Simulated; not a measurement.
Infrared lines of transverse zone-centre modes from DFT-PBEsol with PAW potentials:

```
ω (cm⁻¹)  relative intensity
--------  ------------------
185                       21
218                      3.2
322                       89
341                       72
362                      100
413                       70
483                       43
546                       57
574                      5.7
625                      2.8
```

Problem. Which compound is it?
A. NiO, nearly rock salt
B. ZnInGaO4, R3m (Pearson symbol hR7)
C. GdScO3, cubic perovskite
D. MoW, CsCl type

Solution. B, ZnInGaO4, R3m (Pearson symbol hR7)

The cell is an ordered model: in the real compound, Zn and Ga share their sites at random. It was relaxed with PBEsol under the symmetry of its start.

Potentials: the earlier of the program's two PAW sets. The files were generated under PBE; for other functionals the program regenerates the frozen cores, and for LDA and PBEsol the local potential too.
